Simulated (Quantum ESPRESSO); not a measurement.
# Quadrupole interaction in Ca(BH4)2

```
CELL_PARAMETERS angstrom
     -2.97086     2.97086     6.56295
      2.97086    -2.97086     6.56295
      2.97086     2.97086    -6.56295
ATOMIC_POSITIONS crystal
  Ca 0.00000 0.00000 0.00000
  Ca 0.75000 0.25000 0.50000
  B  0.21976 0.21976 0.00000
  B  0.78024 0.78024 0.00000
  B  0.53024 0.03024 0.50000
  B  0.96976 0.46976 0.50000
  H  0.07205 0.30916 0.04575
  H  0.69084 0.73659 0.76289
  H  0.26341 0.02630 0.95425
  H  0.97370 0.92795 0.23711
  H  0.67795 0.22370 0.73711
  H  0.05916 0.32205 0.54575
  H  0.48659 0.94084 0.26289
  H  0.77630 0.51341 0.45425
  H  0.14582 0.17160 0.76696
  H  0.82840 0.59536 0.97422
  H  0.40464 0.37886 0.23304
  H  0.62114 0.85418 0.02578
  H  0.60418 0.87114 0.52578
  H  0.92160 0.39582 0.26696
  H  0.34536 0.07840 0.47422
  H  0.12886 0.65464 0.73304
```
The geometry is a computed Materials Project entry, not a measured one. It is Ca(BH4)2 in I-42d; whether this form has been observed was not checked. Stability against distortions was not tested. Forces on the atoms reach 0.11 eV/Å at this level.

Convention: |Vzz| is the largest principal value, η_Q = (Vxx − Vyy)/Vzz, |C_Q| = |eQVzz/h|. Cores are frozen. Against all-electron runs on small test molecules, this scheme's |Vzz| missed by −3 to +1 % on H. Ca had no test against all-electron runs.

Quadrupole moments taken as inputs (sizes, barn, from the tables of PySCF and pymatgen): ⁴³Ca 0.0408, ¹¹B 0.0406, ²H 0.00286.

Q: What do the calculations give at each independent site (field gradients by the PAW reconstruction of the field gradient on a scalar-relativistic PBE ground state (a modified build of Quantum ESPRESSO, JTH datasets), 30 Ha, k-mesh 5×5×5 through Γ)?

A: 
```csv
site,site symmetry,Vzz (10²¹ V/m²),η_Q,∣C_Q∣ (MHz)
"Ca (atoms 1, 2)",-4,-0.42,0.00,0.41 (⁴³Ca)
"B (atoms 3, 4, 5, 6)",2,under 0.2,–,under 0.19 (¹¹B)
"H1 (atoms 7, 8, 9, 10, 11, 12, …)",1,1.71,0.11,0.12 (²H)
"H2 (atoms 15, 16, 17, 18, 19, 20, …)",1,1.79,0.14,0.12 (²H)
```
